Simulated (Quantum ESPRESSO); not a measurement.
Field gradients of SrTiO₃ from a PBE PAW density (pw.x of a modified build of Quantum ESPRESSO, JTH datasets) with the all-electron reconstruction of Petrilli and co-workers, 22.5 Ha, k-mesh 6×6×6 through Γ:

```xyz
5
Lattice="3.9518 0.0000 0.0000 0.0000 3.9518 0.0000 0.0000 0.0000 3.8344" Properties=species:S:1:pos:R:3 pbc="T T T"
Sr     0.0000     0.0000     0.0000
Ti     1.9759     1.9759     1.9172
O      1.9759     0.0000     1.9172
O      0.0000     1.9759     1.9172
O      1.9759     1.9759     0.0000
```
The cell was made here from a computed Materials Project entry: strained by -2 % along the cube axis and by +1 % across it, atoms relaxed (PBE without dispersion, pw.x of Quantum ESPRESSO, symmetry kept). The parent is SrTiO3 in Pm-3m. Stability against distortions was not tested. The run has no spin polarisation.

Vzz is the sum of three terms, each taken along its main axis: the smooth valence density, the ions (nucleus and frozen core) with the augmentation charges of all other spheres, and the all-electron minus smooth density in the atom's own sphere. The split hangs on the datasets.  Cores are frozen. Against all-electron runs on small test molecules, this scheme's |Vzz| missed by −2 to +6 % on O. Sr, Ti had no test against all-electron runs.

```
site             smooth valence density  ions and other spheres  own sphere  Vzz (a.u.)
---------------  ----------------------  ----------------------  ----------  ----------
Sr (atom 1)                       0.000                   0.000  (withheld)  (withheld)
Ti (atom 2)                      -0.049                   0.042  (withheld)  (withheld)
O1 (atoms 3, 4)                  -0.329                   0.381  (withheld)  (withheld)
O2 (atom 5)                      -0.413                   0.441  (withheld)  (withheld)
```

### Question
Complete the blanks.

### Answer

- Sr (atom 1), own sphere: -0.030
- Sr (atom 1), Vzz (a.u.): -0.030
- Ti (atom 2), own sphere: -0.338
- Ti (atom 2), Vzz (a.u.): -0.344
- O1 (atoms 3, 4), own sphere: 0.114
- O1 (atoms 3, 4), Vzz (a.u.): 0.166
- O2 (atom 5), own sphere: 0.002
- O2 (atom 5), Vzz (a.u.): 0.030
